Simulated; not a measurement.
SrNbO3 (cubic perovskite)

```
SrNbO3
1.0
    4.01781     0.00000     0.00000
    0.00000     4.01781     0.00000
    0.00000     0.00000     4.01781
Sr Nb O
1 1 3
Cartesian
  2.00890   2.00890   2.00890
  0.00000   0.00000   0.00000
  0.00000   2.00890   0.00000
  2.00890   0.00000   0.00000
  0.00000   0.00000   2.00890
```

Two coordinates are scanned: the volume, and the ratio of the stretch along z (the conventional c axis) to the stretch across it. Atoms keep their fractional coordinates.

All values below come from PBEsol (plane waves to 420 eV, PAW, scalar-relativistic). k mesh 12×12×12 (Γ-centred), Fermi-Dirac smearing 0.05 eV. Compression counts positive. With partly filled bands, the response to shear is sensitive to the k mesh, so small differences along c/a are uncertain. SrNbO3 is run without spin polarisation and with no Hubbard U. SrNbO3 was relaxed with its symmetry unable to fall. This structure of SrNbO3 comes from the Materials Project and wasn't matched to a measured cell, so whether it has been observed is unchecked. The last digit holds for this mesh only.

Changes of σxx (GPa) from the point V/V₀ = 1.000, (c/a)/(c/a)₀ = 1.000 when one coordinate moves alone (two changes are said to add if the coupling is within 5 % of the smaller one, nearly so within 20 %):

```json
[
 {"point": "V/V₀ = 1.000, (c/a)/(c/a)₀ = 0.880", "change": "-9.99"},
 {"point": "V/V₀ = 1.000, (c/a)/(c/a)₀ = 0.920", "change": "-7.07"},
 {"point": "V/V₀ = 1.000, (c/a)/(c/a)₀ = 0.960", "change": "-3.75"},
 {"point": "V/V₀ = 0.920, (c/a)/(c/a)₀ = 1.000", "change": "18.94"},
 {"point": "V/V₀ = 0.947, (c/a)/(c/a)₀ = 1.000", "change": "11.69"},
 {"point": "V/V₀ = 0.973, (c/a)/(c/a)₀ = 1.000", "change": "5.42"},
 {"point": "V/V₀ = 1.027, (c/a)/(c/a)₀ = 1.000", "change": "-4.69"},
 {"point": "V/V₀ = 1.053, (c/a)/(c/a)₀ = 1.000", "change": "-8.75"},
 {"point": "V/V₀ = 1.080, (c/a)/(c/a)₀ = 1.000", "change": "-12.26"},
 {"point": "V/V₀ = 1.000, (c/a)/(c/a)₀ = 1.040", "change": "4.07"},
 {"point": "V/V₀ = 1.000, (c/a)/(c/a)₀ = 1.080", "change": "8.65"},
 {"point": "V/V₀ = 1.000, (c/a)/(c/a)₀ = 1.120", "change": "13.74"}
]
```

### Question
What is the change at V/V₀ = 0.947, (c/a)/(c/a)₀ = 0.920, where both move, and how far is it from the sum?

### Answer
The sum of the single changes is 11.69 + (-7.07) = 4.62; the calculation gives 2.68, so the coupling contributes -1.94 (over 20 % of the smaller single change, not additive).

### Question
What is the change at V/V₀ = 1.027, (c/a)/(c/a)₀ = 1.080, where both move, and how far is it from the sum?

### Answer
The sum of the single changes is -4.69 + (8.65) = 3.96; the calculation gives 3.03, so the coupling contributes -0.93 (under 20 % of the smaller single change, nearly additive).

### Question
What is the change at V/V₀ = 1.080, (c/a)/(c/a)₀ = 1.040, where both move, and how far is it from the sum?

### Answer
The sum of the single changes is -12.26 + (4.07) = -8.19; the calculation gives -9.42, so the coupling contributes -1.23 (over 20 % of the smaller single change, not additive).

(A scan under strain: stresses follow from slopes of the energy per volume, elastic moduli from its curvatures.)
